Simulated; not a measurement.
## Single run: Ba$_{2}$SiCN

The input file (plane waves):

```yaml
crystal:
  lattice:
    - [7.064812, 0.0, 0.0]
    - [0.0, 4.103029, 0.0]
    - [-2.93581, 0.0, 8.589481]
  atoms:
    - { symbol: Ba, position: [0.7962, 0.25, 0.0384] }
    - { symbol: Ba, position: [0.2038, 0.75, 0.9616] }
    - { symbol: Ba, position: [0.8108, 0.25, 0.6173] }
    - { symbol: Ba, position: [0.1892, 0.75, 0.3827] }
    - { symbol: Si, position: [0.3403, 0.25, 0.7034] }
    - { symbol: Si, position: [0.6597, 0.75, 0.2966] }
    - { symbol: C, position: [0.4609, 0.25, 0.2464] }
    - { symbol: C, position: [0.5391, 0.75, 0.7536] }
    - { symbol: "N", position: [0.185, 0.25, 0.174] }
    - { symbol: "N", position: [0.815, 0.75, 0.826] }
  symmetry: { tolerance: 0.0003 }
kpoints:
  mp_grid: { grid: [3, 5, 2], shift: [0, 0, 0], kspacing: 0.3 }
magnetization:
  spin_polarized: false
scf:
  occupations: { method: fermi_dirac }
  max_iter: 75
hamiltonian:
  pseudopotentials: { kind: paw }
  xc: r2scan
basis:
  ecutwfc: 500
output:
  forces: true
  stress: true
  eigenvalues: true
```

Run with:

```bash
dft run input.yaml --threads 1 --pin off --max-ram 2560MiB --backend cpu --events-out ev --progress --plain --runs-dir out
```

Origin of the cell: a known structure type with other elements, at an estimated volume, so it need not be a known compound.

Output:

```
Error: invalid value for `kpoints.mp_grid.kspacing`: mutually exclusive with `grid` — set one or the other
```

Problem. What is wrong with this input?

Solution. It holds a mesh and a spacing together: `kpoints.mp_grid.kspacing` typed as 0.3. The input was rejected before any iteration.

Timing: the run behind this (10 atoms in its input) lasted 0.25 s of wall time on one thread of Arm Neoverse V1. The host was shared, so the time is rough. The program was a development build.
